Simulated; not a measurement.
According to the unnamed program at the PBEsol level (PAW), Nb2O5 in the monoclinic phase (C2/c; Nb on 8f, O on 8f, O on 4e, O on 8f) relaxes to a = 12.786 Å, b = 4.887 Å, c = 5.553 Å, β = 104.4°. O on 4e has 2 nearest neighbours from 1.91 Å (bent). Against the elements it lies at -2.65 eV/atom, with no fitted shifts.

It is gapped at this level: 2.60 eV (indirect). The screened hybrid HSE06 puts the gap at 4.04 eV. Gap from PBEsol with spin–orbit coupling: 2.60 eV. The electron mass is 0.58, 2.3, 3.0 mₑ (principal values). The hole mass is 1.9, 4.6, 5.1 mₑ (principal values).

The bulk modulus is 105 GPa.

The workflow started from a Materials Project entry (that database holds measured and hypothetical structures alike); the Crystallography Open Database files this formula in space group No. 15, but the cells were not matched. Whether it is the stable phase at ambient conditions was not checked. Symmetry was held in the PBEsol relaxation; whether a distortion lowers the energy is not shown. The run is not spin-polarised. The references are the lowest solids computed at this level, not always the standard phases (solids in place of the gases). Spin–orbit coupling is left out wherever it is not named.

Potentials: the earlier of the program's two PAW sets. The files were generated under PBE; for other functionals the program regenerates the frozen cores, and for LDA and PBEsol the local potential too.
